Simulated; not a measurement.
Data:

TiH$_{8}$N$_{2}$F$_{6}$:
```
CELL_PARAMETERS angstrom
      5.88437     0.00000     0.00000
     -2.94219     5.09602     0.00000
      0.00000     0.00000     4.63717
ATOMIC_POSITIONS crystal
  Ti 0.00000 0.00000 0.00000
  H  0.33333 0.66667 0.08416
  H  0.66667 0.33333 0.91584
  H  0.23928 0.47856 0.38041
  H  0.76072 0.52144 0.61959
  H  0.52144 0.76072 0.38041
  H  0.47856 0.23928 0.61959
  H  0.23928 0.76072 0.38041
  H  0.76072 0.23928 0.61959
  N  0.33333 0.66667 0.30419
  N  0.66667 0.33333 0.69581
  F  0.15146 0.84854 0.77113
  F  0.84854 0.15146 0.22887
  F  0.15146 0.30291 0.77113
  F  0.84854 0.69709 0.22887
  F  0.69709 0.84854 0.77113
  F  0.30291 0.15146 0.22887
```

This is the r²SCAN+D4-relaxed structure.

All from r²SCAN+D4 in a plane-wave PAW code, unless another level is named.

Predict the Bader charges.

Ti +2.53, H +0.50 to +0.51, N -1.13, F -0.72 e.

Space group P-3m1. The first step of the workflow began from a Materials Project structure, measured or hypothetical; the Crystallography Open Database files this formula in space group No. 164, but the cells were not matched. Its standing as an ambient phase is unchecked. Symmetry was held in the r²SCAN+D4 relaxation; whether a distortion lowers the energy is not shown. The run is not spin-polarised.

Potentials: the later of the program's two PAW sets.
